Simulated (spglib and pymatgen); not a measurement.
```cif
data_Pb4S4
_chemical_formula_sum 'Pb4 S4'
_space_group_name_H-M_alt 'Cmcm'
_space_group_IT_number 63
_space_group_name_Hall '-C 2c 2'
_cell_length_a 4.15991
_cell_length_b 11.98259
_cell_length_c 4.27932
_cell_angle_alpha 90.000
_cell_angle_beta 90.000
_cell_angle_gamma 90.000
loop_
_atom_site_label
_atom_site_type_symbol
_atom_site_symmetry_multiplicity
_atom_site_Wyckoff_symbol
_atom_site_fract_x
_atom_site_fract_y
_atom_site_fract_z
_atom_site_occupancy
Pb1 Pb 4 c 0.00000 0.13056 0.75000 1
S1 S 4 c 0.00000 0.64520 0.25000 1
```

Describe the stacking of atomic layers parallel to (011) and the surface mesh of an ideal cut.

Surface mesh 4.160 Å × 12.724 Å, angle 90.0°, area 52.93 Å². The stacking repeats (up to a lateral shift) every 2.015 Å. Layers (atoms within 0.1 Å grouped), per mesh:

| layer | height (Å) | atoms | gap to next (Å) |
|---|---|---|---|
| 1 | 0.03 | Pb S | 0.90 |
| 2 | 0.93 | S Pb | 1.11 |

Coordinates from mp-1018115 of the Materials Project (computed, not measured). (spglib and pymatgen; tolerance 0.01 Å.)
